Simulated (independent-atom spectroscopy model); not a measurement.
Calculated thin-foil intensities (RBEB ionisation, xraylib yields and rates) for an ideal detector. Only a fixed set of main lines is modelled (Kα, Kβ; from Sc Lℓ, Lη, Lα, Lβ1-4,6,15, Lγ1-3; from Gd Mα and Mβ, which are rough), and Siegbahn partners within 80 eV are merged at their weighted mean. Lines under 0.5 % are left out. Conditions: 60 keV beam, spectrum up to 20 keV.

Problem. Which composition gives this spectrum?

```tsv
energy (keV)	relative intensity
0.348	1.7
0.353	0.83
0.396	1.9
0.400	0.94
0.468	0.51
1.293	4.3
1.339	1.6
1.481	100.0
1.523	0.50
1.526	42.9
1.598	5.8
2.121	23.8
2.203	12.7
3.313	29.5
3.590	3.4
4.089	14.7
4.460	1.9
8.494	0.57
9.628	1.1
9.713	10.1
11.443	3.8
11.583	2.1
11.610	0.56
11.908	46.6
13.290	7.1
13.382	0.75
13.469	0.54
```

In this model the signal per atom, relative to the largest, is 0.616 for the peak at 4.089, 0.699 for the peak at 1.481, 1.00 for the peak at 2.121, 0.619 for the peak at 3.313.

A. K₂ScAuBr₆
B. K₂ScAu₂Br₁₂
C. K₂Sc₂Au₃Br₈
D. K₂ScAu₂Br₅

Solution. A. Assignments: 0.348 Sc Lℓ, 0.353 Sc Lη, 0.396 Sc Lα1,2, 0.400 Sc Lβ1, 0.468 Sc Lβ3,4, 1.293 Br Lℓ, 1.339 Br Lη, 1.481 Br Lα1,2, 1.523 Br Lβ6, 1.526 Br Lβ1, 1.598 Br Lβ3,4, 2.121 Au Mα1,2, 2.203 Au Mβ, 3.313 K Kα1,2, 3.590 K Kβ1,3, 4.089 Sc Kα1,2, 4.460 Sc Kβ1,3, 8.494 Au Lℓ, 9.628 Au Lα2, 9.713 Au Lα1, 11.443 Au Lβ1, 11.583 Au Lβ2,15, 11.610 Au Lβ3, 11.908 Br Kα1,2, 13.290 Br Kβ1,3, 13.382 Au Lγ1, 13.469 Br Kβ2. Intensity over signal per atom gives Sc 14.7/0.616 ≈ 24, Br 100.0/0.699 ≈ 140, Au 23.8/1.00 ≈ 24, K 29.5/0.619 ≈ 48, in the ratio 1 : 6 : 1 : 2.
